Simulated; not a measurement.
ScN$_{4}$Si$_{2}$:
```
CELL_PARAMETERS angstrom
      2.98681     0.00000     0.00000
     -1.49341     2.58666     0.00000
      0.00000     0.00000    40.00000
ATOMIC_POSITIONS crystal
  N  0.33333 0.66667 0.41171
  Si 0.66667 0.33333 0.42409
  N  0.66667 0.33333 0.46801
  Sc 0.00000 0.00000 0.50000
  N  0.33333 0.66667 0.53199
  Si 0.33333 0.66667 0.57591
  N  0.66667 0.33333 0.58829
```
Free-standing layer in the xy plane with vacuum along z and no interaction between images.

Relaxed with PBE.

### Question
All from DFT-PBE with PAW potentials, unless another level is named. Give the highest zone-centre frequency.

### Answer
891 cm⁻¹.

### Question
Predict the dynamical stability at Γ.

### Answer
no clearly imaginary mode.

Space group P-3m1 (MA2Z4 (octahedral core, outer Z over the far inner Z)-type). The layer was typed in or built on a layer type; whether it exists free-standing was not checked. The cell was relaxed with PBE under the symmetry of its start. The workflow began spin-polarised and lost its moments. As this level gives no gap, phonon frequencies hold no LO–TO term and depend on the k-mesh and smearing (Fermi–Dirac, 0.1 eV here).

Potentials: the earlier of the program's two PAW sets.
